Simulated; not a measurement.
TbO$_{2}$:
```cif
data_O4Tb2
_chemical_formula_sum 'Tb2 O4'
_space_group_name_H-M_alt 'P 1'
_space_group_IT_number 1
_cell_length_a 6.43998
_cell_length_b 6.43998
_cell_length_c 6.43998
_cell_angle_alpha 33.594
_cell_angle_beta 33.594
_cell_angle_gamma 33.594
loop_
_space_group_symop_operation_xyz
  'x, y, z'
loop_
_atom_site_label
_atom_site_type_symbol
_atom_site_fract_x
_atom_site_fract_y
_atom_site_fract_z
_atom_site_occupancy
Tb1 Tb 0.00000 0.00000 0.00000 1
O1 O 0.37498 0.37498 0.37498 1
O2 O 0.12502 0.12502 0.12502 1
Tb2 Tb 0.50000 0.50000 0.50000 1
O3 O 0.87498 0.87498 0.87498 1
O4 O 0.62502 0.62502 0.62502 1
```
The run is spin-polarised.

This is the r²SCAN-relaxed structure.

### Question
All from the unnamed program at the r²SCAN level (PAW), unless another level is named. Estimate the Bader charges.

### Answer
Tb +2.44, O -1.22 e.

Space group Fm-3m (fluorite). The workflow started from an entry of the Crystallography Open Database (COD). Whether it is the stable phase at ambient conditions was not checked. The r²SCAN relaxation kept the symmetry of its start, as lowered by the spin order; its stability against distortions is not shown here. The final state is antiferromagnetic, chosen from 3 collinear starts compared on coarse meshes (ties went to the first, and starts can fall back to one state), not a proven ground state. The 4f shell is in the valence, and the state reached may lie above the lowest one. Other orbital occupations within this spin state were not tried. No Hubbard U is applied. Scalar-relativistic: spin–orbit coupling is off unless named, which matters more the heavier the elements.

Potentials: the later of the program's two PAW sets.
